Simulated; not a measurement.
Crystals of one structure type (CsCl type) and one family of elements, relaxed and computed with DFT-LDA with PAW potentials.

| crystal | K_Hill (GPa) | G_Hill (GPa) |
|---|---|---|
| AlCo | 208 | 125 |
| AlRh | 225 | 108 |
| AlIr | 259 | ? |
| GaIr | 259 | 53.3 |

Q: Fit a straight line to ln G against ln K and predict the withheld value.

A: Least squares on the 3 shown rows: ln G = -4.02 × ln K + (26.351), with a scatter of 7 %. For AlIr this gives 55.3. The run itself gave 108, far from the line. Three rows are too few for a trend, and the steep slope rests mostly on GaIr, the only gallium compound: at the same K as AlIr it has about half the G, so K alone doesn't fix G here.

Standing as an ambient phase not checked: AlRh, CsCl type; AlIr, CsCl type; GaIr, CsCl type. Perhaps ordered models of mixed-site phases: AlRh, CsCl type; AlIr, CsCl type. All cells were relaxed under the symmetry of their starts (and spin orders); stability against distortions was not tested throughout. Rows with no word on spin ran without spin polarisation. Spin–orbit coupling is left out wherever it is not named.

Potentials: the later of the program's two PAW sets.
